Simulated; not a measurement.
An unnamed-code run. Input:

Unnamed-code input:
```yaml
crystal:
  lattice:
    - [5.5962603389, 0.0, 0.0]
    - [0.0, 5.5962603389, 0.0]
    - [0.0, 0.0, 5.5962603389]
  atoms:
    - { symbol: N, position: [0.0563724262, 0.0563724262, 0.0563724262] }
    - { symbol: N, position: [0.9436275738, 0.9436275738, 0.9436275738] }
    - { symbol: N, position: [0.4436275738, 0.9436275738, 0.5563724262] }
    - { symbol: N, position: [0.5563724262, 0.0563724262, 0.4436275738] }
    - { symbol: N, position: [0.5563724262, 0.4436275738, 0.9436275738] }
    - { symbol: N, position: [0.4436275738, 0.5563724262, 0.0563724262] }
    - { symbol: N, position: [0.9436275738, 0.5563724262, 0.4436275738] }
    - { symbol: N, position: [0.0563724262, 0.4436275738, 0.5563724262] }
kpoints:
  mp_grid: { grid: [5, 5, 5] }
  band_path:
    path:
      - [[0.0, 0.0, 0.0], [0.0, 0.5, 0.0], [0.5, 0.5, 0.0], [0.0, 0.0, 0.0], [0.5, 0.5, 0.5], [0.0, 0.5, 0.0]]  # Γ-X-M-Γ-R-X
      - [[0.5, 0.5, 0.5], [0.5, 0.5, 0.0], [0.5, 0.0, 0.0]]  # R-M-X_1
      - [VBM, CBM]
    npoints: 16
hamiltonian:
  xc: r2scan
  dispersion: d4
  pseudopotentials: { kind: paw }
scf:
  n_extra_bands: 16
  convergence: { dr2_threshold: 0.0000000001 }
  occupations: { method: fixed }
checkpoint: { write: static.run }
output:
  forces: true
  stress: true
  eigenvalues: true
  cutoff_correction: 700 eV
  dos:
    e_range: [-15.0, 12.0]
    de: 0.05
    nscf_kmesh: { grid: [8, 8, 8] }
    projected: { site_lists: { cell: [N] } }
```

Output (shortened):

```
Pseudopotentials: kind: paw
Pseudopotential: N, paw, valence charge 5
Functional definition: r2SCAN
Crystal: 8 atoms, lattice volume = 175.264 Å³
Basis set: ecut = 500 eV, 4457 PW (Γ), exchange–correlation on 180×180×180 points (64 copies of the dense FFT grid, shifted against one another)
Bands: 36, of which v1, the nominal top of the filled ones, is band 20 counted from 1 (19 counted from 0)
Symmetry: 24 space group operations
Space group: Pa-3 (ITA 205), of the structure as read, at distance tolerance 5.6e-5 Å
k-points: 11 of 125
PAW frozen core: N, regenerated for the run's functional
Initial wavefunctions: pseudopotential atomic-orbital guess
Eigensolver: davidson
Functional: x = r2scan, c = r2scan; τ floored in thin density (d = 2e-4 eV/Å³)
SCF iter   1: F=—  HF=-3078.749811 eV  |F-HF|=—  |Δ(HF+E_count)|=         —  Δρ=7.69e-3  dr2=5.12e-2  dr2_τ=1.79e0  ethr=1.77e-3  ⟨swp⟩=4.0  Hψ=1475  notcnv=0  defer=88
all-band conjugate gradients solve this SCF's bands
preconditioner: auto → Resta (q_TF=auto, 2.133 Å⁻¹)
SCF iter   2: F=—  HF=-3078.814945 eV  |F-HF|=—  |Δ(HF+E_count)|=   6.51e-2  Δρ=3.76e-3  dr2=9.13e-3  dr2_τ=1.44e-3  ethr=1.28e-4  ⟨swp⟩=2.0  Hψ=728  notcnv=0  defer=141
SCF iter   3: F=—  HF=-3078.813102 eV  |F-HF|=—  |Δ(HF+E_count)|=   1.84e-3  Δρ=6.27e-4  dr2=3.06e-4  dr2_τ=1.04e-4  ethr=2.28e-5  ⟨swp⟩=2.0  Hψ=514  notcnv=0  defer=147
SCF iter   4: F=—  HF=-3078.813438 eV  |F-HF|=—  |Δ(HF+E_count)|=   3.36e-4  Δρ=2.11e-4  dr2=3.11e-5  dr2_τ=6.70e-6  ethr=7.65e-7  ⟨swp⟩=2.0  Hψ=553  notcnv=0  defer=151
SCF iter   5: F=—  HF=-3078.813483 eV  |F-HF|=—  |Δ(HF+E_count)|=   4.47e-5  Δρ=3.81e-5  dr2=1.34e-6  dr2_τ=6.51e-8  ethr=7.77e-8  ⟨swp⟩=2.0  Hψ=485  notcnv=0  defer=90
SCF iter   6: F=—  HF=-3078.813431 eV  |F-HF|=—  |Δ(HF+E_count)|=   5.13e-5  Δρ=5.26e-6  dr2=1.47e-8  dr2_τ=4.14e-9  ethr=3.36e-9  ⟨swp⟩=2.0  Hψ=492  notcnv=0  defer=87
SCF iter   7: F=—  HF=-3078.813431 eV  |F-HF|=—  |Δ(HF+E_count)|=   1.85e-8  Δρ=1.82e-6  dr2=2.27e-9  dr2_τ=2.57e-10  ethr=3.67e-11  ⟨swp⟩=2.0  Hψ=482  notcnv=0  defer=87
SCF iter   8: F=-3078.813431 eV  HF=-3078.813431 eV  |F-HF|=2.00e-11  |Δ(HF+E_count)|=   2.74e-9  Δρ=1.83e-7  dr2=2.08e-11  dr2_τ=3.01e-12  ethr=1.00e-12  ⟨swp⟩=10.6  Hψ=2549  notcnv=0
SCF 1 converged in 8 iterations: F = -3078.813431 eV  dr2 = 2.08e-11
NSCF: frozen V_eff on 24 k-points
NSCF: frozen V_eff on 24 k-points
NSCF: frozen V_eff on 24 k-points
NSCF: frozen V_eff on 24 k-points
NSCF: frozen V_eff on 14 k-points
NSCF: frozen V_eff on 10 k-points
NSCF: frozen V_eff on 10 k-points
NSCF: frozen V_eff on 3 k-points
NSCF: frozen V_eff on 131 k-points
NSCF: frozen V_eff on 45 k-points
SCF converged after 8 iterations
Free energy (F): -3078.813431 eV
Harris-Foulkes:  -3078.813431 eV  (|F-HF|=2.00e-11)
Internal energy: -3078.813431 eV  (E = F + TS)
E sigma→0 (E₀):  -3078.813431 eV
Estimated correction to a cutoff of 700 eV: -0.029140 eV
Fermi energy:    -6.030620 eV
--- Per-component energies (eV) ---
  E_band       = -449.742067
  E_kinetic    = 1005.920578
  E_local      = -2957.286172  (includes V_loc(G=0)·N_el)
  E_nonlocal   = 380.882673
  E_hartree    = 943.442680
  E_xc         = -454.827845
  E_vxc        = -653.772126  (∫ρ·V_xc dr)
  E_paw        = -1031.948946  (= ΣΔE_a)
  E_vpaw       = -158.040050  (= ΣTr[D̂ρ^β])
  E_aug_tail   = 0.000159  (compensation charges beyond the density's cutoff)
  E_vtau       = 45.667534  (kinetic-family band-sum trace: ∫τ·v_τ [+ j·A + Jᵃ·Aᵃ] dr)
  E_ewald      = -964.561160
  E_disp       = -0.198882  (pairwise vdW)
  E_core_change = -0.236517  (= ΣΔE_core)
  E_smearing   =  0.000000  (= −TS)
  E_closure    =  0.000000  (closes the sum)
  Σ components = -3078.813431   (vs F -3078.813431, Δ=0.00e0)
  [band-id]    e_kinetic+e_local+e_nonlocal+2·e_hartree+e_vxc+e_vpaw+e_augmentation_tail+e_vtau = -449.742043   (vs E_band -449.742067, Δ=2.45e-5)
--- Forces (eV/Å), atoms counted from 1 ---
  atom   1  N      0.00048735     0.00048735     0.00048735
  atom   2  N     -0.00048735    -0.00048735    -0.00048735
  atom   3  N     -0.00048735    -0.00048735     0.00048735
  atom   4  N      0.00048735     0.00048735    -0.00048735
  atom   5  N      0.00048735    -0.00048735    -0.00048735
  atom   6  N     -0.00048735     0.00048735     0.00048735
  atom   7  N     -0.00048735     0.00048735    -0.00048735
  atom   8  N      0.00048735    -0.00048735     0.00048735
  max |Σ_I F_I| component: 1.25e-18 eV/Å
--- Stress (GPa, compression-positive) ---
        0.003579       0.000000       0.000000
        0.000000       0.003579       0.000000
        0.000000       0.000000       0.003579
  P = ⅓ Tr σ = 0.0036 GPa (0.036 kbar)
  The stress holds the Pulay correction. Without it, at fixed plane waves, as pw.x and ABINIT print it: P = -0.0622 GPa
  The stress includes an estimate of the error left by incomplete SCF convergence (largest component 0.0000 GPa).
--- Band table (eV; the first three rows and the last of 11) ---
  k-point 0: bands = ["-25.2356", "-25.1741", "-25.1741", "-25.1741", "-9.8274", "-9.8274", "-9.8274", "-9.6566", "-7.6747", "-7.6747", "-7.6747", "-7.4727", "-7.4727", "-7.2920", "-7.2920", "-7.2920", "-6.9304", "-6.0546", "-6.0546", "-6.0546", "2.0974", "2.0974", "2.0974", "3.0297", "3.0297", "3.0297", "3.3415", "3.3415", "6.2766", "9.3086", "9.3086", "9.3086", "10.0118", "10.0118", "10.0118", "10.5298"]
  k-point 1: bands = ["-25.2298", "-25.1800", "-25.1741", "-25.1741", "-9.8237", "-9.8226", "-9.8105", "-9.6723", "-7.6943", "-7.6704", "-7.6644", "-7.5008", "-7.4607", "-7.4148", "-7.3216", "-7.3138", "-6.7333", "-6.0930", "-6.0457", "-6.0452", "2.1760", "2.1836", "2.2281", "2.9896", "2.9996", "3.0614", "3.2482", "3.3137", "6.3607", "8.4013", "9.1928", "9.4113", "9.8395", "10.0926", "10.2626", "10.2910"]
  k-point 2: bands = ["-25.2143", "-25.1953", "-25.1740", "-25.1740", "-9.8166", "-9.8156", "-9.7669", "-9.7141", "-7.7212", "-7.7011", "-7.6282", "-7.5655", "-7.4615", "-7.4233", "-7.3942", "-7.3667", "-6.4443", "-6.2198", "-6.0311", "-6.0306", "2.3360", "2.3478", "2.5660", "2.9031", "2.9175", "2.9637", "3.1425", "3.2389", "6.7040", "7.4008", "9.1311", "9.3837", "9.6763", "10.0119", "10.0776", "10.1025"]
  k-point 10: bands = ["-25.1936", "-25.1877", "-25.1877", "-25.1877", "-9.8183", "-9.8183", "-9.8135", "-9.8023", "-7.7086", "-7.6623", "-7.6594", "-7.6594", "-7.3293", "-7.3293", "-7.2941", "-7.2941", "-6.2891", "-6.2243", "-6.2243", "-6.2151", "2.6995", "2.7843", "2.7843", "2.7965", "2.9335", "2.9335", "3.0033", "3.0033", "7.4773", "7.8775", "7.8775", "8.0257", "9.1104", "9.2773", "9.2773", "9.6208"]
  band table: 36 of 36 bands, residual norms ≤ 1.0e-3 eV
```

Cost: around 100 core-seconds (rough) on shared cores.

Symmetry was held in the r²SCAN+D4 relaxation. The substance is a gas or liquid at ambient conditions; this is its low-temperature solid.

Potentials: the later of the program's two PAW sets.

The unnamed code is a plane-wave DFT program.
